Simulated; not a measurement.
A run. Input:

Input:
```yaml
crystal:
  lattice:
    - [7.0638171745, 0.0, 0.0]
    - [-3.5319085872, 6.1174451208, 0.0]
    - [0.0, 0.0, 26.0]
  periodic: [true, true, false]
  atoms:
    - { symbol: C, position: [0.3333333333, 0.6666666667, 0.5] }
    - { symbol: C, position: [0.6666666667, 0.3333333333, 0.5] }
    - { symbol: C, position: [0.4491302327, 0.5508697673, 0.5] }
    - { symbol: C, position: [0.4491302327, 0.8982604655, 0.5] }
    - { symbol: C, position: [0.1017395345, 0.5508697673, 0.5] }
    - { symbol: C, position: [0.8982604655, 0.4491302327, 0.5] }
    - { symbol: C, position: [0.5508697673, 0.4491302327, 0.5] }
    - { symbol: C, position: [0.5508697673, 0.1017395345, 0.5] }
kpoints:
  mp_grid: { grid: [12, 12, 1] }
hamiltonian:
  xc: r2scan
  dispersion: d4
  pseudopotentials: { kind: paw }
scf:
  occupations: { method: gaussian, width: 0.05 }
relax:
  f_tol: 0.005
  max_steps: 150
output:
  eigenvalues: true
  stress: true
  write_potential: true
  volumetric_format: []
```

Output (shortened):

```
WARN output.stress: scf.convergence.dr2_threshold = 2.5e-8 eV (the default of a walk held to its f_tol) is looser than the 8e-10 eV advised for a printed …
Pseudopotential: C, paw, valence charge 4
Functional definition: r2SCAN
Crystal: 8 atoms, lattice volume = 1123.525 Å³
Basis set: ecut = 500 eV, 28457 PW (Γ), exchange–correlation on 216×216×768 points (64 copies of the dense FFT grid, shifted against one another)
Bands: 24, of which v1, the nominal top of the filled ones, is band 16 counted from 1 (15 counted from 0)
Symmetry: 24 space group operations
Space group: P6/mmm (ITA 191), of the structure as read, at distance tolerance 1.0e-4 Å
k-points: 19 of 144
SCF iter   1: F=—  HF=-2005.183857 eV  |F-HF|=—  |Δ(HF+E_count)|=         —  Δρ=3.61e-3  dr2=7.82e-2  dr2_τ=1.40e0  ethr=1.77e-3  ⟨swp⟩=9.3  Hψ=3061  notcnv=0  defer=21
preconditioner: auto → LDOS
SCF iter   2: F=—  HF=-2005.299639 eV  |F-HF|=—  |Δ(HF+E_count)|=   1.16e-1  Δρ=6.32e-4  dr2=3.15e-3  dr2_τ=1.14e-3  ethr=2.44e-4  ⟨swp⟩=3.4  Hψ=1031  notcnv=0  defer=61
SCF iter   3: F=—  HF=-2005.301938 eV  |F-HF|=—  |Δ(HF+E_count)|=   2.30e-3  Δρ=2.92e-4  dr2=1.13e-3  dr2_τ=1.84e-4  ethr=9.85e-6  ⟨swp⟩=2.0  Hψ=775  notcnv=0  defer=61
SCF iter   4: F=—  HF=-2005.301818 eV  |F-HF|=—  |Δ(HF+E_count)|=   1.20e-4  Δρ=2.74e-5  dr2=3.84e-6  dr2_τ=6.14e-7  ethr=3.52e-6  ⟨swp⟩=2.0  Hψ=756  notcnv=0  defer=61
SCF iter   5: F=—  HF=-2005.301860 eV  |F-HF|=—  |Δ(HF+E_count)|=   4.20e-5  Δρ=8.14e-6  dr2=5.01e-7  dr2_τ=5.54e-8  ethr=1.20e-8  ⟨swp⟩=3.1  Hψ=963  notcnv=0  defer=61
SCF iter   6: F=-2005.301860 eV  HF=-2005.301860 eV  |F-HF|=5.47e-8  |Δ(HF+E_count)|=   1.47e-7  Δρ=1.84e-6  dr2=1.78e-8  dr2_τ=1.31e-9  ethr=1.56e-9  ⟨swp⟩=23.2  Hψ=4951  notcnv=0
SCF 1 converged in 6 iterations: F = -2005.301860 eV  dr2 = 1.78e-8
relax step   1: F+E_penalty+E_count = -2005.30186028 eV  Δ(F+E_penalty+E_count) = +0.000e0 eV  max|allowed force component| = 9.015e-1 eV/Å  Δτ_max = 0.0000 Å  (6 SCF iters, dr2 threshold 6.25e-7 eV, accepted)
Crystal: 8 atoms, lattice volume = 1123.525 Å³
iter 1 solved again at ethr=1.70e-5 eV; its pass at ethr=3.10e-3 eV (dr2=5.43e-3 eV) is discarded
SCF iter   1: F=—  HF=-2005.314848 eV  |F-HF|=—  |Δ(HF+E_count)|=         —  Δρ=6.36e-4  dr2=4.62e-3  dr2_τ=2.32e-3  ethr=1.70e-5  ⟨swp⟩=2.1  Hψ=1461  notcnv=0  defer=36
preconditioner: auto → LDOS
SCF iter   2: F=—  HF=-2005.313615 eV  |F-HF|=—  |Δ(HF+E_count)|=   1.23e-3  Δρ=3.56e-4  dr2=1.68e-3  dr2_τ=3.13e-4  ethr=1.44e-5  ⟨swp⟩=2.2  Hψ=781  notcnv=0  defer=36
SCF iter   3: F=—  HF=-2005.313418 eV  |F-HF|=—  |Δ(HF+E_count)|=   1.97e-4  Δρ=2.68e-5  dr2=5.27e-6  dr2_τ=1.61e-6  ethr=5.25e-6  ⟨swp⟩=2.0  Hψ=737  notcnv=0  defer=36
SCF iter   4: F=-2005.313428 eV  HF=-2005.313427 eV  |F-HF|=1.12e-6  |Δ(HF+E_count)|=   9.53e-6  Δρ=8.37e-6  dr2=5.29e-7  dr2_τ=5.80e-8  ethr=1.65e-8  ⟨swp⟩=19.5  Hψ=4552  notcnv=0
SCF 2 converged in 4 iterations: F = -2005.313428 eV  dr2 = 5.29e-7
  Residual-converged pass: ⟨swp⟩=1.0  Hψ=532  notcnv=0  max |occ|·‖R‖ = 6.8e-9 eV (tolerance 1.0e-8 eV)  dr2=5.29e-7  dr2_τ=5.80e-8  dr2_onsite=1.99e-8  max |Δocc| = 3.9e-10
relax step   2: F+E_penalty+E_count = -2005.31342826 eV  Δ(F+E_penalty+E_count) = -1.157e-2 eV  max|allowed force component| = 1.610e-1 eV/Å  Δτ_max = 0.0036 Å  (4 SCF iters, dr2 threshold 5.08e-5 eV, accepted)
Crystal: 8 atoms, lattice volume = 1123.525 Å³
SCF iter   1: F=—  HF=-2005.313851 eV  |F-HF|=—  |Δ(HF+E_count)|=         —  Δρ=1.48e-4  dr2=2.48e-4  dr2_τ=1.16e-4  ethr=6.75e-6  ⟨swp⟩=2.9  Hψ=1108  notcnv=0
preconditioner: auto → LDOS
SCF iter   2: F=—  HF=-2005.313797 eV  |F-HF|=—  |Δ(HF+E_count)|=   5.36e-5  Δρ=8.39e-5  dr2=9.35e-5  dr2_τ=1.72e-5  ethr=7.75e-7  ⟨swp⟩=2.0  Hψ=910  notcnv=0  defer=12
SCF iter   3: F=-2005.313796 eV  HF=-2005.313796 eV  |F-HF|=6.36e-7  |Δ(HF+E_count)|=   1.49e-6  Δρ=6.06e-6  dr2=2.77e-7  dr2_τ=8.35e-8  ethr=5.06e-9  ⟨swp⟩=16.0  Hψ=4625  notcnv=0
SCF 3 converged in 3 iterations: F = -2005.313796 eV  dr2 = 2.77e-7
relax step   3: F+E_penalty+E_count = -2005.31379615 eV  Δ(F+E_penalty+E_count) = -3.679e-4 eV  max|allowed force component| = 3.055e-3 eV/Å  Δτ_max = 0.0008 Å  (3 SCF iters, dr2 threshold 1.62e-6 eV, accepted)
Crystal: 8 atoms, lattice volume = 1123.525 Å³
iter 1 solved again at ethr=8.66e-10 eV; its pass at ethr=3.10e-3 eV (dr2=2.77e-7 eV) is discarded
SCF iter   1: F=—  HF=-2005.313796 eV  |F-HF|=—  |Δ(HF+E_count)|=         —  Δρ=6.06e-6  dr2=2.77e-7  dr2_τ=8.35e-8  ethr=8.66e-10  ⟨swp⟩=1.0  Hψ=1368  notcnv=0
preconditioner: auto → LDOS
SCF iter   2: F=—  HF=-2005.313796 eV  |F-HF|=—  |Δ(HF+E_count)|=   5.74e-7  Δρ=2.22e-6  dr2=4.87e-8  dr2_τ=1.28e-8  ethr=8.66e-10  ⟨swp⟩=2.0  Hψ=692  notcnv=0
SCF iter   3: F=-2005.313796 eV  HF=-2005.313796 eV  |F-HF|=7.66e-9  |Δ(HF+E_count)|=   1.51e-7  Δρ=4.54e-7  dr2=1.96e-9  dr2_τ=3.00e-10  ethr=7.81e-11  ⟨swp⟩=15.2  Hψ=3284  notcnv=0
SCF 4 converged in 3 iterations: F = -2005.313796 eV  dr2 = 1.96e-9
relax step   4: F+E_penalty+E_count = -2005.31379625 eV  Δ(F+E_penalty+E_count) = -9.610e-8 eV  max|allowed force component| = 3.348e-3 eV/Å  Δτ_max = 0.0000 Å  (3 SCF iters, accepted)
Crystal: 8 atoms, lattice volume = 1123.525 Å³
iter 1 solved again at ethr=6.10e-12 eV; its pass at ethr=3.10e-3 eV (dr2=1.95e-9 eV) is discarded
SCF iter   1: F=—  HF=-2005.313796 eV  |F-HF|=—  |Δ(HF+E_count)|=         —  Δρ=4.54e-7  dr2=1.97e-9  dr2_τ=3.00e-10  ethr=6.10e-12  ⟨swp⟩=1.0  Hψ=1417  notcnv=0
preconditioner: auto → LDOS
SCF iter   2: F=-2005.313796 eV  HF=-2005.313796 eV  |F-HF|=4.65e-9  |Δ(HF+E_count)|=   3.60e-9  Δρ=2.07e-7  dr2=4.73e-10  dr2_τ=1.17e-10  ethr=6.10e-12  ⟨swp⟩=10.0  Hψ=3168  notcnv=0
SCF 5 converged in 2 iterations: F = -2005.313796 eV  dr2 = 4.73e-10
WARN: The output density's exchange-correlation potential varies sharply where the density is thin …
the relaxation is at rest under the 24 symmetry operations that the run kept from its start: a minimum is not shown …
SCF converged after 2 iterations
Stability not checked: this state was not tested for a lower state beside it, because too few of the mixer's solves of this state at the end of the SCF gave a …
Free energy (F): -2005.313796 eV
Harris-Foulkes:  -2005.313796 eV  (|F-HF|=4.65e-9)
Internal energy: -2005.313013 eV  (E = F + TS)
E sigma→0 (E₀):  -2005.313404 eV
Entropy (-TS):   -0.000784 eV (-0.098 meV/atom)
Fermi energy:    -5.359655 eV
--- Per-component energies (eV) ---
  E_band       = -448.191588
  E_kinetic    = 699.482258
  E_local      = -14653.638879  (includes V_loc(G=0)·N_el)
  E_nonlocal   = 216.094318
  E_hartree    = 6909.846637
  E_xc         = -365.318257
  E_vxc        = -507.659077  (∫ρ·V_xc dr)
  E_paw        = -806.203928  (= ΣΔE_a)
  E_vpaw       = -52.972268  (= ΣTr[D̂ρ^β])
  E_aug_tail   = 0.000037  (compensation charges beyond the density's cutoff)
  E_vtau       = 30.808661  (kinetic-family band-sum trace: ∫τ·v_τ [+ j·A + Jᵃ·Aᵃ] dr)
  E_ewald      = 5994.759779
  E_disp       = -0.136789  (pairwise vdW)
  E_core_change = -0.198190  (= ΣΔE_core)
  E_smearing   = -0.000784  (= −TS)
  E_closure    =  0.000000  (closes the sum)
  Σ components = -2005.313796   (vs F -2005.313796, Δ=0.00e0)
  [band-id]    e_kinetic+e_local+e_nonlocal+2·e_hartree+e_vxc+e_vpaw+e_augmentation_tail+e_vtau = -448.191675   (vs E_band -448.191588, Δ=-8.69e-5)
--- Forces (eV/Å), atoms counted from 1 ---
  atom   1  C      0.00000000     0.00000000     0.00000000
  atom   2  C      0.00000000     0.00000000     0.00000000
  atom   3  C     -0.00297959     0.00172027     0.00000000
  atom   4  C      0.00000000    -0.00344053     0.00000000
  atom   5  C      0.00297959     0.00172027     0.00000000
  atom   6  C     -0.00297959    -0.00172027     0.00000000
  atom   7  C      0.00297959    -0.00172027     0.00000000
  atom   8  C      0.00000000     0.00344053     0.00000000
  max |Σ_I F_I| component: 2.78e-17 eV/Å
--- 2D stress c σ (N/m, compression-positive) ---
       -3.383702       0.000000       0.000000
        0.000000      -3.383702       0.000000
        0.000000       0.000000       0.000000
  P = ½ c Tr σ = -3.3837 N/m
--- Band table (eV; the first three rows and the last of 19) ---
  k-point 0: bands = ["-23.3186", "-22.0950", "-20.7151", "-20.7151", "-17.8378", "-15.9061", "-15.9061", "-13.7046", "-13.7046", "-11.2488", "-8.8446", "-8.5741", "-8.5741", "-8.2376", "-8.2376", "-7.2297", "-2.0356", "-1.7181 (-1.7181°)", "-1.7181 …
  k-point 1: bands = ["-23.3076", "-22.1374", "-20.7155", "-20.6576", "-17.9033", "-15.9001", "-15.8429", "-13.7333", "-13.7149", "-11.2319", "-9.0385", "-8.5652", "-8.5526", "-8.2379", "-8.0150", "-7.2544", "-2.2779", "-1.7361 (-1.7361°)", "-1.6711 …
  k-point 2: bands = ["-23.2751", "-22.2454", "-20.7165", "-20.5049", "-18.0766", "-15.8836", "-15.6765", "-13.8173", "-13.7431", "-11.1818", "-9.3582", "-8.5410", "-8.4900", "-8.2385", "-7.6101", "-7.3256", "-2.7820", "-1.7847 (-1.7847°)", "-1.5351 …
  k-point 18: bands = ["-22.8880", "-22.8880", "-20.7235", "-19.3287", "-19.3287", "-15.7660", "-14.5987", "-14.5987", "-13.9418", "-10.5681", "-10.5681", "-8.3553", "-8.2433", "-7.9605", "-7.9605", "-5.3597", "-5.3597", "-2.0442", "-0.3319 (-0.3319°)", …
  ° read free of the cell's end (the report's vacuum.weakly_bound_levels)
--- Relaxed structure (4 steps of the walk, 4 accepted, 0 SCFs on fresh bases) ---
  F+E_penalty+E_count = -2005.31379625 eV   max|allowed force component| = 3.348e-3 eV/Å
  cell:  # Å, volume = 1123.5254 Å³
    - [7.063817174496642, -2.8867400580599695e-11, 0.0]
    - [-3.531908587223321, 6.117445120817341, 0.0]
    - [0.0, 0.0, 26.0]
  atoms:
    - { symbol: C, position: [0.3333333333333333, 0.6666666666666666, 0.5] }
    - { symbol: C, position: [0.6666666666666667, 0.33333333333333326, 0.5] }
    - { symbol: C, position: [0.4494900624091588, 0.5505099375908414, 0.5] }
    - { symbol: C, position: [0.44949006240915884, 0.8989801248183175, 0.5] }
    - { symbol: C, position: [0.10101987518168265, 0.5505099375908413, 0.5] }
    - { symbol: C, position: [0.8989801248183175, 0.44949006240915873, 0.5] }
    - { symbol: C, position: [0.5505099375908413, 0.4494900624091586, 0.5] }
    - { symbol: C, position: [0.5505099375908414, 0.10101987518168262, 0.5] }
```

Cost: about 6 core-minutes (a rough figure) on shared cores.

This run is a variant of the relaxed cell: strain +2 % along x, +2 % along y, atoms relaxed.

The layer was typed in or built on a layer type; whether it exists free-standing was not checked. It is flat by the symmetry kept. The strained cell keeps its size and symmetry.

Potentials: the later of the program's two PAW sets.

The program is a plane-wave DFT code.
